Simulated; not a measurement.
An input:

Input:
```yaml
crystal:
  lattice:
    - [3.9360016048, 0.0, 0.0]
    - [-1.9680008024, 3.4086773791, 0.0]
    - [0.0, 0.0, 9.9320743217]
  atoms:
    - { symbol: Ni, position: [0.0, 0.0, 0.3730688455] }
    - { symbol: Ni, position: [0.0, 0.0, 0.6269311545] }
    - { symbol: Ni, position: [0.0, 0.0, 0.8791208408] }
    - { symbol: Ni, position: [0.0, 0.0, 0.1208791592] }
    - { symbol: Ni, position: [0.6666666667, 0.3333333333, 0.5] }
    - { symbol: Ni, position: [0.3333333333, 0.6666666667, 0.2447271096] }
    - { symbol: Ni, position: [0.3333333333, 0.6666666667, 0.7552728904] }
    - { symbol: Ge, position: [0.6666666667, 0.3333333333, 0.2441103049] }
    - { symbol: Ge, position: [0.6666666667, 0.3333333333, 0.7558896951] }
    - { symbol: Ge, position: [0.3333333333, 0.6666666667, 0.0] }
    - { symbol: Ge, position: [0.3333333333, 0.6666666667, 0.5] }
kpoints:
  mp_grid: { grid: [12, 12, 4] }
hamiltonian:
  xc: r2scan
  pseudopotentials: { kind: paw }
scf:
  occupations: { method: gaussian, width: 0.05 }
relax:
  f_tol: 0.002
  max_steps: 60
  cell: { stress_tol: 0.015 }
output: { eigenvalues: true }
```

Question: How many symmetry operations and irreducible k-points will the run report?

Answer: 12 operations, 57 of 576 k-points.

Question: With a cutoff of 500 eV, how many plane waves at Γ?

Answer: 3355.

It took around 6 core-minutes (rough) on shared server cores.

Space group P-6m2. The workflow started from a Materials Project entry (that database holds measured and hypothetical structures alike); the Crystallography Open Database copy checked does not list it. Whether it is the stable phase at ambient conditions was not checked. The cell was relaxed with r²SCAN under the symmetry of its start; its stability against distortions is not shown here. The run is not spin-polarised.

Potentials: the later of the program's two PAW sets.

The program is a plane-wave DFT code.
